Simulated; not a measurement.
Values for one crystal, relaxed and computed with r²SCAN (plane waves, PAW); other levels are named.

- Volume per atom: 17.74 Å³
- Electronic character: metallic (no gap)
- Bulk modulus (Birch–Murnaghan fit): 213 GPa
- Gap with spin–orbit coupling: none (metallic)
- Young's modulus: 47.9 GPa
- Debye temperature from the elastic constants: 143 K
- Elastic constants (relaxed ions, GPa): C11 = 256, C12 = 191, C44 = 9.9

Question: Which of these materials gives this?
A. LaIn, CsCl type
B. InPt3, Cu3Au type
C. AlCo, rock salt
D. MoPt, rock salt

Answer: D, MoPt, rock salt

Space group Fm-3m (rock salt). The start of the workflow was typed in or built on a structure type; neither database checked (COD, Materials Project) lists it. It is a hypothetical structure for this composition. The cell was relaxed with r²SCAN under the symmetry of its start; its stability against distortions is not shown here. The run is not spin-polarised. The volume moved by 16 % from the start of the relaxation. Its formation energy is positive at this level, so it is unstable against separation into the elements. As this level gives no gap, shear constants depend on the k-mesh and smearing (Fermi–Dirac, 0.1 eV here). Scalar-relativistic: spin–orbit coupling is off unless named, which matters more the heavier the elements.

Potentials: the earlier of the program's two PAW sets. The files were generated under PBE; for other functionals the program regenerates the frozen cores, and for LDA and PBEsol the local potential too.
